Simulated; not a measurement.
## Calculated with an electronic-structure code: Ba3SrCo, settings compared

input.yaml:

```yaml
crystal:
  lattice:
    - [5.245597, 0.0, 0.0]
    - [0.0, 5.245597, 0.0]
    - [0.0, 0.0, 5.245597]
  atoms:
    - { symbol: Sr, position: [0.0, 0.0, 0.0] }
    - { symbol: Co, position: [0.5, 0.5, 0.5] }
    - { symbol: Ba, position: [0.5, 0.5, 0.0] }
    - { symbol: Ba, position: [0.0, 0.5, 0.5] }
    - { symbol: Ba, position: [0.5, 0.0, 0.5] }
  symmetry: { tolerance: 0.0003 }
kpoints:
  mp_grid: { grid: [4, 4, 4], shift: [0, 0, 0] }
magnetization:
  spin_polarized: false
scf:
  occupations: { method: fermi_dirac }
hamiltonian:
  pseudopotentials: { kind: paw }
  xc: pbesol
basis:
  ecutwfc: 420
output:
  forces: true
  stress: true
  eigenvalues: true
  write_density: true
  write_potential: true
  elf: true
  volumetric_format: npy
relax:
  max_steps: 40
  cell: {}
```

Launch command:

```bash
dft run input.yaml --threads 1 --pin off --max-ram 2560MiB --backend cpu --events-out ev --progress --plain --runs-dir out
```

Origin of the cell: a known structure type with other elements, at an estimated volume, so it need not be a known compound.

The smearing width isn't typed, so it takes its default of 0.1 eV.

Output of this run (shortened):

```
Pseudopotentials: kind: paw
Pseudopotential: Sr, paw, valence charge 10, recommended cutoff 420 eV (normal), Sr.paw
Pseudopotential: Co, paw, valence charge 17, recommended cutoff 420 eV (normal), Co.paw
Pseudopotential: Ba, paw, valence charge 10, recommended cutoff 420 eV (normal), Ba.paw
Functional definition: PBEsol
  exchange = pbesol_x
  correlation = pbesol_c
Crystal: 5 atoms, lattice volume = 144.339 Å³
Basis set: ecut = 420 eV, 2801 PW (Γ), exchange–correlation on 72×72×72 points (8 copies of the dense FFT grid, shifted against one another)
Bands: 35, of which v1, the nominal top of the filled ones, is band 29 counted from 1 (28 counted from 0)
Symmetry: 48 space group operations
Space group: Pm-3m (ITA 221), of the structure as read, at distance tolerance 1.6e-3 Å
k-points: 10 of 64
[… 8 lines left out …]
Initial density: superposition of atomic densities (neutral atoms: chi_scale 0, normalization atom), corrected by the library's trained network
Functional: x = pbesol(κ = 0.804, μ = 0.123457), c = pbesol(β = 0.046)
SCF iter   1: F=—  HF=-26170.127806 eV  Δρ=4.14e-3  dr2=3.94e-2
SCF iter   2: F=—  HF=-26170.126492 eV  Δρ=2.38e-3  dr2=1.39e-2
SCF iter   3: F=—  HF=-26170.124869 eV  Δρ=5.07e-4  dr2=8.60e-4
SCF iter   4: F=—  HF=-26170.124684 eV  Δρ=3.64e-4  dr2=1.55e-4
SCF iter   5: F=—  HF=-26170.124676 eV  Δρ=1.60e-4  dr2=3.25e-5
SCF iter   6: F=—  HF=-26170.124594 eV  Δρ=1.52e-5  dr2=4.99e-7
SCF iter   7: F=—  HF=-26170.124594 eV  Δρ=2.22e-5  dr2=6.69e-7
SCF iter   8: F=-26170.124594 eV  HF=-26170.124594 eV  Δρ=1.35e-6  dr2=2.64e-9
relax step   1: F+E_penalty+E_count = -26170.124594 eV  Δ(F+E_penalty+E_count) = +0.000e0 eV  max|allowed force component| = 0.0 eV/Å  Δτ_max = 0.0000 Å  P = +11.982 GPa  Ω = 144.339 Å³  (8 S […]
relax step   2: F+E_penalty+E_count = -26171.304773 eV  Δ(F+E_penalty+E_count) = -1.180e0 eV  max|allowed force component| = 0.0 eV/Å  Δτ_max = 0.0000 Å  P = +5.651 GPa  Ω = 166.495 Å³  energ […]
relax step   3: F+E_penalty+E_count = -26171.818334 eV  Δ(F+E_penalty+E_count) = -5.136e-1 eV  max|allowed force component| = 0.0 eV/Å  Δτ_max = 0.0000 Å  P = +1.449 GPa  Ω = 190.809 Å³  ener […]
relax step   4: F+E_penalty+E_count = -26171.864855 eV  Δ(F+E_penalty+E_count) = -4.652e-2 eV  max|allowed force component| = 0.0 eV/Å  Δτ_max = 0.0000 Å  P = +0.064 GPa  Ω = 200.910 Å³  ener […]
relax step   5: F+E_penalty+E_count = -26171.864920 eV  Δ(F+E_penalty+E_count) = -6.562e-5 eV  max|allowed force component| = 0.0 eV/Å  Δτ_max = 0.0000 Å  P = -0.001 GPa  Ω = 201.400 Å³  ener […]
relax step   6: F+E_penalty+E_count = -26171.966860 eV  Δ(F+E_penalty+E_count) = -1.019e-1 eV  max|allowed force component| = 0.0 eV/Å  Δτ_max = 0.0000 Å  P = +0.953 GPa  Ω = 201.400 Å³  stress off target by 9.53e-1 GPa […]
relax step   7: F+E_penalty+E_count = -26171.995585 eV  Δ(F+E_penalty+E_count) = -2.873e-2 eV  max|allowed force component| = 0.0 eV/Å  Δτ_max = 0.0000 Å  P = +0.349 GPa  Ω = 208.690 Å³  ener […]
relax step   8: F+E_penalty+E_count = -26171.999940 eV  Δ(F+E_penalty+E_count) = -4.355e-3 eV  max|allowed force component| = 0.0 eV/Å  Δτ_max = 0.0000 Å  P = -0.054 GPa  Ω = 214.272 Å³  ener […]
relax step   9: F+E_penalty+E_count = -26172.000175 eV  Δ(F+E_penalty+E_count) = -2.355e-4 eV  max|allowed force component| = 0.0 eV/Å  Δτ_max = 0.0000 Å  P = -0.002 GPa  Ω = 213.511 Å³  ener […]
relax step  10: F+E_penalty+E_count = -26172.001184 eV  Δ(F+E_penalty+E_count) = -1.009e-3 eV  max|allowed force component| = 0.0 eV/Å  Δτ_max = 0.0000 Å  P = -0.003 GPa  Ω = 213.511 Å³  stress off target by 2.84e-3 GPa […]
SCF 10 converged in 7 iterations: F = -26172.001184 eV  dr2 = 2.71e-12
basis re-selected at this cell: Δ(F+E_penalty+E_count) = -1.009e-3 eV, ΔP = -0.001 GPa vs the last step (what re-selecting the basis moved, of the pressure what is left beyond the Pulay corre […]
SCF converged after 7 iterations
Free energy (F): -26172.001184 eV
Harris-Foulkes:  -26172.001184 eV  (|F-HF|=1.46e-11)
Internal energy: -26171.801383 eV  (E = F + TS)
E sigma→0 (E₀):  -26171.901284 eV
Entropy (-TS):   -0.199801 eV (-39.960 meV/atom)
Fermi energy:    7.374724 eV
--- Per-component energies (eV) ---
  E_band       = -712.995436
  E_kinetic    = 1206.841191
  E_local      = -7055.873220  (includes V_loc(G=0)·N_el)
  E_nonlocal   = 845.754198
  E_hartree    = 2856.233362
  E_xc         = -824.646137
  E_vxc        = -766.044786  (∫ρ·V_xc dr)
  E_paw        = -19557.607904  (= ΣΔE_a)
  E_vpaw       = -656.139569  (= ΣTr[D̂ρ^β])
  E_aug_tail   = 0.000065  (compensation charges beyond the density's cutoff)
  E_ewald      = -3643.280004
  E_core_change = 0.777066  (= ΣΔE_core)
  E_smearing   = -0.199801  (= −TS)
  Σ components = -26172.001184   (vs F -26172.001184, Δ=0.00e0)
--- Forces (eV/Å), atoms counted from 1 ---
  atom   1  Sr     0.000000     0.000000     0.000000
  atom   2  Co    -0.000000     0.000000     0.000000
  atom   3  Ba     0.000000     0.000000     0.000000
  atom   4  Ba    -0.000000    -0.000000     0.000000
  atom   5  Ba     0.000000     0.000000    -0.000000
  max |Σ_I F_I| component: 0.0 eV/Å
--- Stress (GPa, compression-positive) ---
       -0.002838       0.000000       0.000000
        0.000000      -0.002838       0.000000
        0.000000       0.000000      -0.002838
  P = ⅓ Tr σ = -0.0028 GPa (-0.028 kbar)
--- Relaxed structure (8 steps of the walk, 8 accepted, 2 SCFs on fresh bases) ---
  F+E_penalty+E_count = -26172.001184 eV   max|allowed force component| = 0.0 eV/Å   (the final SCF, on the basis selected at the relaxed cell)
  cell:  # Å, volume = 213.5107 Å³
    - [5.976862, 0.0, 0.0]
    - [0.0, 5.976862, 0.0]
    - [0.0, 0.0, 5.976862]
  atoms:
    - { symbol: Sr, position: [0.0, 0.0, 0.0] }
    - { symbol: Co, position: [0.5, 0.5, 0.5] }
    - { symbol: Ba, position: [0.5, 0.5, 0.0] }
    - { symbol: Ba, position: [0.0, 0.5, 0.5] }
    - { symbol: Ba, position: [0.5, 0.0, 0.5] }
```

The same input was run again with these changes:

1. `scf.lower_state_search` default → "off"; `scf.initial_density.chi_scale` default → 0.0
2. `basis.xc_grid` default → 2; `scf.algorithm` default → direct_min
3. `basis.ecutwfc` 420 → "25.7 Ry"
4. `scf.mixing` default → { algorithm: broyden, beta: 1.5, ndim: 1, preconditioner: none }; `scf.max_iter` default → 50

| run | end | SCF iterations | volume (Å³/atom) | max force component (eV/Å) | moment (μB) | ΔE(σ→0) (meV/atom) |
| --- | --- | --- | --- | --- | --- | --- |
| base | converged | 71 | 42.70 | 0.000 | – | 0 |
| 1 | converged | 91 | 42.70 | 0.000 | – | 0.00 |
| 2 | converged | 63 | 42.70 | 0.000 | – | 0.00 |
| 3 | converged | 109 | 42.67 | 0.000 | – | 9.65 |
| 4 | input refused | 0 | – | – | – | – |

Energies are compared only where functional, datasets, charge and starting cell are the same.

Not properties of the system: run 3 (too coarse or loose: `basis.ecutwfc` = "25.7 Ry").

Caveats of the base run: no spin polarisation, so a magnetic state may lie lower; the k mesh is coarse if the cell is a metal; the relaxation held the start's symmetry, so the end may be a saddle point.

Run 3: the cutoff lies below the datasets' advice.

Time of the base run: 48 s of wall time on 1 CPU thread(s) of a shared host, from the program's own first density.
